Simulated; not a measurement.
Hf₂CF₂:
```xyz
5
Lattice="3.1903 0.0000 0.0000 -1.5951 2.7629 0.0000 0.0000 0.0000 37.0000" Properties=species:S:1:pos:R:3 pbc="T T F"
F      0.0000     0.0000    15.8012
Hf     1.5951     0.9210    17.2170
C      0.0000     0.0000    18.5000
Hf     0.0000     1.8419    19.7830
F      0.0000     0.0000    21.1988
```
Free-standing layer in the xy plane with vacuum along z and no interaction between images.

Relaxed with PBE.

### Question
All from plane-wave PAW PBE, unless another level is named. Give the dynamical stability at Γ.

### Answer
no clearly imaginary mode.

### Question
Predict the highest zone-centre frequency.

### Answer
18.90 THz.

Space group P-3m1 (M2XT2 MXene (hcp sites)-type). The layer was typed in or built on a layer type; whether it exists free-standing was not checked. Symmetry was held in the PBE relaxation. The run is not spin-polarised. As this level gives no gap, phonon frequencies hold no LO–TO term and depend on the k-mesh and smearing (Fermi–Dirac, 0.1 eV here). Spin–orbit coupling is left out wherever it is not named.

Potentials: the later of the program's two PAW sets.
